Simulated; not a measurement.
With DFT-PBE with PAW potentials, NaCuSe in the tetragonal phase (P4/nmm; Na on 2c, Cu on 2b, Se on 2c) relaxes to a = 4.099 Å, c = 6.898 Å. Cu has 4 nearest neighbours from 2.56 Å (tetrahedral). Its formation energy from the elements is -0.59 eV/atom, with no fitted shifts.

Electronic character: no gap, with almost no states at the Fermi level (zero-gap or semimetallic). The screened hybrid HSE06 puts the gap at 1.15 eV (a hybrid on a coarse mesh can open a false gap in a semimetal). Gap from PBE with spin–orbit coupling: none (metallic).

The bulk modulus is 39.4 GPa. The highest mode at Γ lies at 174 cm⁻¹. Bader charges are Na +0.82, Cu +0.25, Se -1.07 e.

The workflow started from a Materials Project entry (that database holds measured and hypothetical structures alike); the Crystallography Open Database files this formula in space group No. 129, but the cells were not matched. Whether it is the stable phase at ambient conditions was not checked. The cell was relaxed with PBE under the symmetry of its start; of distortions, only those at the zone centre were tested. The run is not spin-polarised. As this level gives no gap, phonon frequencies hold no LO–TO term and depend on the k-mesh and smearing (Fermi–Dirac, 0.1 eV here). The references are the lowest solids computed at this level, not always the standard phases. Spin–orbit coupling is left out wherever it is not named.

Potentials: the later of the program's two PAW sets.
